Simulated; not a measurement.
Formation energies at 0 K from the unnamed program at the PBE level (PAW), against the elements in the same set-up, with no fitted corrections:

```csv
phase,ΔH_f (eV/atom)
"Li2Ga, Cmcm (Li on 4c, Ga on 4c, Li on 4c)",-0.302
"Li3Ga2, R-3m (Li on 6c, Li on 3a, Ga on 6c)",-0.328
```

Problem. Is LiGa, Fd-3m (Ga on 8a, Li on 8b) stable against these phases and the elements? Estimate its formation energy too.

Solution. Its ΔH_f is -0.325 eV/atom. The lowest competing mixture is 0.83 Li3Ga2 + 0.17 Ga (fractions of atoms) at -0.273 eV/atom, so it lies 52 meV/atom below it and is stable within this set. The full set behind this holds at least three quarters of the ordered compounds of these elements in the selection from the Crystallography Open Database that was checked; others could change the result.

Standing as an ambient phase not checked: LiGa, Fd-3m (Ga on 8a, Li on 8b); Li2Ga, Cmcm (Li on 4c, Ga on 4c, Li on 4c); Li3Ga2, R-3m (Li on 6c, Li on 3a, Ga on 6c). All cells were relaxed under the symmetry of their starts (and spin orders); stability against distortions was not tested throughout. Spin–orbit coupling is left out wherever it is not named.

Potentials: the later of the program's two PAW sets.

Formation energies count from the lowest solids of the elements computed at the same level, not from gases.
